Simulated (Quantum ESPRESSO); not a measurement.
```cif
data_Ag4Hg2S4
_chemical_formula_sum 'S4 Ag4 Hg2'
_space_group_name_H-M_alt 'P21/c'
_space_group_IT_number 14
_space_group_name_Hall '-P 2ybc'
_cell_length_a 4.19811
_cell_length_b 7.98015
_cell_length_c 6.82305
_cell_angle_alpha 90.000
_cell_angle_beta 110.239
_cell_angle_gamma 90.000
loop_
_atom_site_label
_atom_site_type_symbol
_atom_site_symmetry_multiplicity
_atom_site_Wyckoff_symbol
_atom_site_fract_x
_atom_site_fract_y
_atom_site_fract_z
_atom_site_occupancy
S1 S 4 e 0.18992 0.37522 0.23471 1
Ag1 Ag 4 e 0.38043 0.65010 0.09765 1
Hg1 Hg 2 a 0.00000 0.00000 0.00000 1
```

The geometry is that of Materials Project entry mp-9635, symmetrised and not relaxed again.

Problem. What does PBEsol (Quantum ESPRESSO, PseudoDojo norm-conserving, 82 Ry, scalar-relativistic) give for the electronic structure near the Fermi level?

Solution. The PBEsol gap is direct, 0.35 eV at Γ. Without spin-orbit coupling, band edges of such heavy elements can be off by tenths of an eV. So small a PBEsol gap in heavy elements may be inverted, where one-shot corrections to single bands mislead.
